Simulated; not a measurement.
A generated cell, not matched to a known phase here, of Ca2MgO3: Immm (No. 71), oI12; a = 3.2669 Å, b = 4.7165 Å, c = 9.8700 Å, α = 90.00°, β = 90.00°, γ = 90.00°; O 4i (0.000, 0.000, 0.152); O 2c (0.000, 0.000, 0.500); Ca 4j (0.000, 0.500, 0.165); Mg 2b (0.500, 0.000, 0.000). Computed with PBE (plane waves to 420 eV, PAW, scalar-relativistic). Element references, the lowest calculated here: Ca (Fm-3m), Mg (P6₃/mmc), O (C2/m, ferromagnetic, forced by one molecule a cell; α-O2 is antiferromagnetic); gases are represented by their molecular solids.

**Question.** What is the computed formation energy of this Immm form of Ca2MgO3 from the elements (PBE)?

**Answer.** -2.77 eV/atom.

A lower structure of this composition may exist.

Static energies, no anion corrections, no zero-point energy. Values are rounded to 0.01 eV/atom. Not shown to be the ambient phase of their composition (a lower form may be missing, and a cell relaxed within its start's symmetry can be a saddle point): Ca2MgO3 (Immm). The compounds carry no spin polarisation.
